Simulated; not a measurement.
According to DFT-r²SCAN with PAW potentials, SiO₂ in the hexagonal phase (P6_222; Si on 3c, O on 6j) relaxes to a = 5.059 Å, c = 5.541 Å. Si has 4 nearest neighbours from 1.61 Å (tetrahedral); O has 2 nearest neighbours from 1.61 Å (bent). Against the elements it lies at -2.98 eV/atom, with no fitted shifts.

It is gapped at this level: 6.29 eV (indirect). The valence maximum lies on the Γ–A line, 85 % of the way from Γ and the conduction minimum at Γ. The screened hybrid HSE06 puts the gap at 7.50 eV. The electron mass is 0.52 mₑ (isotropic). The hole mass is 2.3, 3.0, 3.0 mₑ (principal values).

An equation-of-state fit gives a bulk modulus of 144 GPa. Bader charges are Si +3.37, O -1.69 e.

This is a known high-temperature phase of the composition, computed here at zero pressure and temperature. The cell was relaxed with r²SCAN under the symmetry of its start; its stability against distortions is not shown here. The references are the lowest solids computed at this level, not always the standard phases (solids in place of the gases).

Potentials: the later of the program's two PAW sets.
